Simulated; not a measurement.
AcSb3 in the AuCu3-type structure

Method: PBEsol, scalar-relativistic; no spin polarisation; PAW, 600 eV, Γ-centred 6×6×6 mesh, 0.05 eV Gaussian smearing; PAW files: the program's generated set soft_2.

```
CELL_PARAMETERS angstrom
4.84956 0.00000 0.00000
0.00000 4.84956 0.00000
0.00000 0.00000 4.84956
ATOMIC_POSITIONS crystal
Ac 0.00000 0.00000 0.00000
Sb 0.00000 0.50000 0.50000
Sb 0.50000 0.50000 0.00000
Sb 0.50000 0.00000 0.50000
```

The start was a prototype's sites filled with these elements, not a measured cell.

The cell is relaxed to zero pressure at this level.

The cell has space group Pm-3m (read at 0.01 Å). In it the stress is 0.03, 0.03, 0.03, 0.00, 0.00, 0.00 GPa and the largest force component 0.000 eV/Å. Each change below starts from this cell, without further relaxation. Stress is in GPa, positive in compression, in the order xx, yy, zz, yz, xz, xy; energies are counted from the cell above and are free energies with the smearing's entropy, which match forces and stress in a metal.

Task: What happens when atom 4 (Sb) is moved by 0.20 Å along x?

Result: The energy changes by 86.4 meV per cell, and the force on it along the shift is -0.877 eV/Å (−F/u = 4.39 eV/Å²). Stress: 0.30, 0.32, 0.75, 0.00, 0.00, 0.00.
| atom | Fx (eV/Å) | Fy | Fz |
| --- | --- | --- | --- |
| Ac1 | 0.556 | 0.000 | 0.000 |
| Sb2 | 0.210 | 0.000 | 0.000 |
| Sb3 | 0.111 | 0.000 | 0.000 |
| Sb4 | -0.877 | 0.000 | 0.000 |
In a harmonic crystal the energy would rise by −½F·u = ½ × 4.39 × 0.20² eV = 87.7 meV, which matches.

Task: What stress follows from an engineering strain of -2 % in xy, atoms carried along?

Result: 0.13, 0.13, -0.10, 0.00, 0.00, 0.51 GPa; the energy changes by 3.1 meV per cell.
The change of the stress over the strain gives a clamped-atom stiffness of about 25 GPa for this component.
In a harmonic crystal the energy would rise by V(½Cε² − σ₀ε), with σ₀ the stress of the unstrained cell, = 3.6 meV, close to the run's value; the rest is anharmonic or numerical.

No spin–orbit coupling, a notable omission for heavy elements.

Time and hardware: 3 timed runs behind this (PBEsol single point; inputs of 4 atoms) needed 9.1 to 17 s of wall time each, on 4 threads of Arm Neoverse V1. Launch command: `dft run input.yaml --threads 4 --pin off --max-ram 4096MiB --backend cpu --events-out ev --progress --plain --runs-dir out`. The hosts were shared, and the program was a development build.
